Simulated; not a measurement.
**LuTlSe2 in 4 trial structures**

LuTlSe2 was placed in 4 structures, taken from a database of computed structures, borrowed from other compounds or built from prototypes, and relaxed with PBEsol and then r2SCAN+rVV10, symmetry kept. Energies are static, from a final single point; gaps are the least over its mesh and special points. Computed values for non-magnetic cells; some structures come from databases, others from prototypes and may be hypothetical.

| start | ends in | volume (Å³/atom) | energy, r2SCAN+rVV10 (meV/atom) | gap, r2SCAN+rVV10 (eV) | shaken (PBEsol) |
| --- | --- | --- | --- | --- | --- |
| InAgSe2 type (No. 160) | R3m | 36.84 | 383 | 2.37 | not tested |
| NaAlTe2 type (No. 140) | P4/mmm | 23.24 | 572 | metal | falls 289 meV |
| database cell R-3m (4 atoms) | R-3m | 27.40 | 0 | 1.21 | returns (8 atoms) |
| GaCuS2 type (No. 122) | I-42d | 32.24 | 299 | 2.56 | falls 109 meV |

Energies count from the lowest cell; the last column tells what a randomly displaced small cell does when relaxed without symmetry, which tests only the distortions that fit it.

Of the symmetric cells the lowest is the one started from database cell R-3m (4 atoms), which ends in R-3m (No. 166), 299 meV an atom below the next (GaCuS2 type (No. 122)). Other structures, not tried here, could lie lower.

The falls are PBEsol's, in meV an atom on the shaken cell's own mesh; a cell that falls isn't a minimum, and its place in the table may change once it distorts.

The cells in order of energy (the first three):
- database cell R-3m (4 atoms): R-3m, 27.40 Å³ an atom. Lu is surrounded by 6 Se at 2.81 Å; Tl is surrounded by 6 Se at 3.28 Å; Se is surrounded by 3 Lu at 2.81 Å and 3 Tl at 3.28 Å.
- GaCuS2 type (No. 122): I-42d, 32.24 Å³ an atom. Lu has 4 Se at 2.66 Å; Tl has 4 Se at 3.22 Å; Se has 2 Lu at 2.66 Å and 2 Tl at 3.22 Å.
- InAgSe2 type (No. 160): R3m, 36.84 Å³ an atom. Around Lu lie 4 Se at 2.55–2.70 Å; around Tl lie 3 Se at 2.98 Å; around Se lie 3 Lu at 2.70 Å; around Se lie 1 Lu at 2.55 Å and 3 Tl at 2.98 Å.

The lowest symmetric cell:
```
Lu Tl Se
1.0
     2.02592    1.16967    7.70789
    -2.02592    1.16967    7.70789
     0.00000   -2.33933    7.70789
Lu Tl Se
1 1 2
Direct
  0.00000 0.00000 0.00000
  0.50000 0.50000 0.50000
  0.73397 0.73397 0.73397
  0.26603 0.26603 0.26603
```

Spin-orbit coupling is left out; in compounds of Pb, Bi, Tl or Hg it can lower a gap by up to about 1 eV, split its edges or invert the bands.

Wall-clock times with 4 to 8 atoms in the input: r2SCAN+rVV10 single point (4 runs), 19 to 67 s each; r2SCAN+rVV10 relaxation (4 runs), 32 s to 3 min each; PBEsol relaxation (7 runs), 18 s to 6.6 min each. They ran on 2 to 4 threads of various AMD EPYC, Arm Neoverse and Intel Xeon processors. Launch command of the longest: `dft run input.yaml --threads 4 --pin off --max-ram 4608MiB --backend cpu --events-out ev --progress --plain --runs-dir out`. Each time covers all that its run computed. The hosts were shared, and the program was a development build.
